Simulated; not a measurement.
Is this BiAsSe stable against decomposition?

Level of theory: DFT PBE, scalar-relativistic, plane waves, PAW. All cells share a 420 eV cutoff and Γ-centred k meshes spaced at most about 0.3 Å⁻¹ (about 0.25 or finer for metals, 2π included). No spin polarisation.

Energies over the elements count from the elements' standard structures at the same level, with no fitted energy shifts.

These are static total energies at zero pressure. Weakly bound directions are ill-defined at this level, which has no dispersion term (Bi2Se3 R-3m). Spin–orbit coupling, which can matter for Bi, is left out. The reference forms of As and Se are held partly by dispersion forces, which this level lacks.

The competitors are the elements and 12 reference phases of this chemical system (from databases or known types, among them As2Se, As2Se3, As4Se3, AsSe, Bi2Se, Bi2Se3, Bi3As, Bi3Se4), relaxed at the same level; other known phases may be missing.

The candidate was reached from: random cell.

```cif
data_structure
_symmetry_space_group_name_H-M 'P 1'
_symmetry_Int_Tables_number 1
_cell_length_a 4.0877
_cell_length_b 4.0877
_cell_length_c 5.7943
_cell_angle_alpha 90.000
_cell_angle_beta 90.000
_cell_angle_gamma 90.000
_cell_volume 96.82
loop_
_atom_site_label
_atom_site_type_symbol
_atom_site_fract_x
_atom_site_fract_y
_atom_site_fract_z
_atom_site_occupancy
Bi1 Bi 0.00000 0.00000 0.50000 1
As1 As 0.00000 0.00000 0.00000 1
Se1 Se 0.50000 0.50000 0.50000 1
```

**Question.** Is it stable, and against what?

**Answer.** Not stable. Its formation energy is 0.496 eV/atom. The lowest competing mixture at this composition is this:

| phase | space group | source | share of atoms | ΔE_f (eV/atom) |
| --- | --- | --- | --- | --- |
| Bi | - | element | 0.1111 | 0.000 |
| As | - | element | 0.3333 | -0.0005 |
| Bi2Se3 | R-3m (No. 166) | Materials Project | 0.5556 | -0.392 |

The lowest database cell of As (-0.0005) lies slightly below the reference, hence the non-zero entry.

The mixture lies at -0.218 eV/atom, and the candidate lies 0.71 eV/atom above it. The candidate matches no cell in the subsets of the Crystallography Open Database and the Materials Project at hand. The margin is far too high for a likely synthesis.
